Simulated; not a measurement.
C in space group P6_222 (No. 180; C on 3c), a = b = 2.592 Å, c = 2.783 Å, α = β = 90.00°, γ = 120.00°.

Relaxed with PBEsol.

Problem. Decompose the optical modes at the zone centre into irreducible representations, and say which are infrared and Raman allowed.

Solution. Point group 622: Γ_opt = B1 + B2 + E1 + E2. Infrared: E1. Raman: E1, E2.

Problem. Assign frequencies (DFPT, the unnamed program at the PBEsol level (PAW)).

Solution. B1 879, E1 966, B2 1086, E2 1131 cm⁻¹.

Subscripts of B labels follow the axes of the standard setting.

The start of the workflow was typed in or built on a structure type; neither database checked (COD, Materials Project) lists it. It is not the phase usual at ambient conditions (space group No. 194, 227). The cell was relaxed with PBEsol under the symmetry of its start; phonons on a q-mesh show no instability.

Potentials: the earlier of the program's two PAW sets. The files were generated under PBE; for other functionals the program regenerates the frozen cores, and for LDA and PBEsol the local potential too.
